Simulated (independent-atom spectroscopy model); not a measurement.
## X-ray reflectivity of PbS / BaTiO₃ / La / ZrO₂ / SrTiO₃

Model calculation of the specular X-ray reflectivity by Parratt recursion with Névot-Croce roughness and Henke factors; no beam divergence or background; θ is the grazing angle of incidence, not 2θ. Photon energy 8047.8 eV; layers from the top.

```
 layer  density (g/cm³)  thickness (nm)  roughness of its top (nm)
   PbS             7.27            6.89                        0.4
BaTiO₃             5.39            3.89                       0.81
    La             6.11            1.64                       0.34
  ZrO₂             5.16            12.9                       0.37
SrTiO₃             5.12       substrate                       0.92
```

(θ (°), log₁₀ R): (0.090, -0.02), (0.130, -0.04), (0.170, -0.05), (0.210, -0.07), (0.250, -0.10), (0.290, -0.16), (0.330, -0.43), (0.370, -0.66), (0.410, -0.91), (0.450, -1.17), (0.490, -1.44), (0.530, -1.68), (0.570, -1.88), (0.610, -2.03), (0.650, -2.19), (0.690, -2.37), (0.730, -2.57), (0.770, -2.76), (0.810, -2.87), (0.850, -2.87), (0.890, -2.84), (0.930, -2.82), (0.970, -2.85), (1.010, -2.93), (1.050, -3.06), (1.090, -3.24), (1.130, -3.45), (1.170, -3.61), (1.210, -3.68), (1.250, -3.66), (1.290, -3.64), (1.330, -3.65), (1.370, -3.72), (1.410, -3.84), (1.450, -3.99), (1.490, -4.15), (1.530, -4.23), (1.570, -4.21), (1.610, -4.16), (1.650, -4.13), (1.690, -4.15), (1.730, -4.22), (1.770, -4.34), (1.810, -4.51), (1.850, -4.69), (1.890, -4.82), (1.930, -4.84), (1.970, -4.79), (2.010, -4.74), (2.050, -4.74)

The reflectivity stays below one half from 0.33° on. Away from its ends the grid shows 4 minima deeper than 0.02 in log₁₀ R, and log₁₀ R is -4.7 at 2.05°.
